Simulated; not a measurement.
Input:

Al5W (space group P6_322)

```yaml
crystal:
  lattice:
    - [4.87629, 0.00000, 0.00000]
    - [-2.43815, 4.22299, 0.00000]
    - [0.00000, 0.00000, 8.82658]
  atoms:
    - { symbol: Al, position: [0.00000, 0.00000, 0.75000] }
    - { symbol: Al, position: [0.00000, 0.00000, 0.25000] }
    - { symbol: Al, position: [0.33333, 0.66667, 0.75000] }
    - { symbol: Al, position: [0.66667, 0.33333, 0.25000] }
    - { symbol: Al, position: [0.33823, 0.33823, 0.00000] }
    - { symbol: Al, position: [0.00000, 0.33823, 0.50000] }
    - { symbol: Al, position: [0.66177, 0.00000, 0.00000] }
    - { symbol: Al, position: [0.66177, 0.66177, 0.50000] }
    - { symbol: Al, position: [0.00000, 0.66177, 0.00000] }
    - { symbol: Al, position: [0.33823, 0.00000, 0.50000] }
    - { symbol: W, position: [0.33333, 0.66667, 0.25000] }
    - { symbol: W, position: [0.66667, 0.33333, 0.75000] }
```

This relaxed cell (volume V₀) is scaled evenly in all directions, its shape held. The atoms relax within the cell's symmetry.

These are PBEsol (plane waves to 420 eV, PAW, scalar-relativistic) values and carry that method's errors. k mesh 9×9×5 (Γ-centred), Fermi-Dirac smearing 0.05 eV. The energy includes the smearing's −TS. Stress and pressure are positive under compression. With the shape held, the modulus is that of even scaling; a crystal free to change shape is softer. Al5W is run without spin polarisation. Al5W was relaxed with its symmetry unable to fall. Spin-orbit coupling is left out, though W is heavy. This structure of Al5W comes from the Materials Project and wasn't matched to a measured cell, so whether it has been observed is unchecked. The zero of ΔE is the relaxed starting cell.

The scan covers V/V₀ from 0.840 to 1.160 in 11 points.

Task: What pressure does the cell carry at V/V₀ = 0.840?

Result: 33.2 GPa.

Task: What is ΔE at V/V₀ = 0.840?

Result: 216 meV/atom.

Task: What is ΔE at V/V₀ = 1.160?

Result: 124 meV/atom.

(A scan under strain: stresses follow from slopes of the energy per volume, elastic moduli from its curvatures.)
